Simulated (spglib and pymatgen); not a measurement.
```cif
data_Pb4Te4
_chemical_formula_sum 'Te4 Pb4'
_space_group_name_H-M_alt 'Pnma'
_space_group_IT_number 62
_space_group_name_Hall '-P 2ac 2n'
_cell_length_a 8.49990
_cell_length_b 4.64850
_cell_length_c 7.06837
_cell_angle_alpha 90.000
_cell_angle_beta 90.000
_cell_angle_gamma 90.000
loop_
_atom_site_label
_atom_site_type_symbol
_atom_site_symmetry_multiplicity
_atom_site_Wyckoff_symbol
_atom_site_fract_x
_atom_site_fract_y
_atom_site_fract_z
_atom_site_occupancy
Te1 Te 4 c 0.18989 0.75000 0.12009 1
Pb1 Pb 4 c 0.45917 0.25000 0.22893 1
```

Task: What layers does a cut along (100) meet, and what is the surface unit cell?

Result: Surface mesh 4.648 Å × 7.068 Å, angle 90.0°, area 32.86 Å². The stacking repeats (up to a lateral shift) every 8.500 Å. Layers (atoms within 0.1 Å grouped), per mesh:

```csv
layer,height (Å),atoms,gap to next (Å)
1,0.00,Pb,0.69
2,0.69,Pb,1.27
3,1.96,Te,1.02
4,2.98,Te,1.27
5,4.25,Pb,0.69
6,4.94,Pb,1.27
7,6.21,Te,1.02
8,7.23,Te,1.27
```

Structure: Materials Project mp-685022, relaxed with DFT. (spglib and pymatgen; tolerance 0.01 Å.)
